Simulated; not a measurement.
The relaxed structure here is a generated cell of Al2Au: the first start was made by placing the elements on the sites of a structure type, and the end was not matched to a known phase here, so it may be hypothetical.

The end point of a relaxation of Al$_{2}$Au. Space group Fd-3m (No. 227), cubic Laves (MgCu2 type). All values below come from PBE (plane waves to 420 eV, PAW, scalar-relativistic).

```xyz
6
Lattice="0.0000 3.7508 3.7508 3.7508 0.0000 3.7508 3.7508 3.7508 0.0000" Properties=species:S:1:pos:R:3 pbc="T T T"
Al     0.9377     0.9377     0.9377
Al     0.9377     2.8131     2.8131
Al     2.8131     0.9377     2.8131
Al     2.8131     2.8131     0.9377
Au     5.6262     5.6262     5.6262
Au     3.7508     3.7508     3.7508
```

```json
{
 "volume_per_atom": "17.59 Å³",
 "density": "7.90 g/cm³",
 "band_gap": "no gap (metallic)",
 "Density of states at the Fermi level": "about 0.45 states/eV/atom (0.05 eV Fermi–Dirac broadening, 11×11×11 k-mesh)",
 "shortest_distances": "Al–Al 2.65 Å; Al–Au 3.11 Å; Au–Au 3.25 Å",
 "k-mesh": "11×11×11"
}
```

Band energies at high-symmetry points (eV from the Fermi level; labels of this space group; no spin-orbit coupling), from −5 eV up to 1.2 eV:

| point | energies |
|---|---|
| Γ | -4.93 -4.93 -4.93 -4.61 -3.79 -3.79 -2.50 -1.12 -1.12 -1.12 -0.75 -0.75 -0.75 |
| X | -4.55 -4.55 -4.53 -4.53 -4.00 -4.00 -3.90 -3.90 -2.91 -2.91 |
| U | -4.73 -4.70 -4.67 -4.67 -4.16 -4.07 -3.86 -3.82 -3.63 -2.93 -1.27 0.79 0.99 |
| K | -4.73 -4.70 -4.67 -4.67 -4.16 -4.07 -3.86 -3.82 -3.63 -2.93 -1.27 0.79 0.99 |
| L | -4.90 -4.29 -4.29 -3.95 -3.95 -3.45 -1.87 -1.87 -1.10 -1.10 -0.99 |
| W | -4.74 -4.74 -4.23 -4.23 -3.98 -3.98 -3.89 -3.89 -1.53 -1.53 -0.10 -0.10 |

No spin polarisation in the result.

The run could not lose the symmetry of its start, so the end can be a saddle point.

All atoms sit on sites fixed by symmetry, so only the cell could relax.
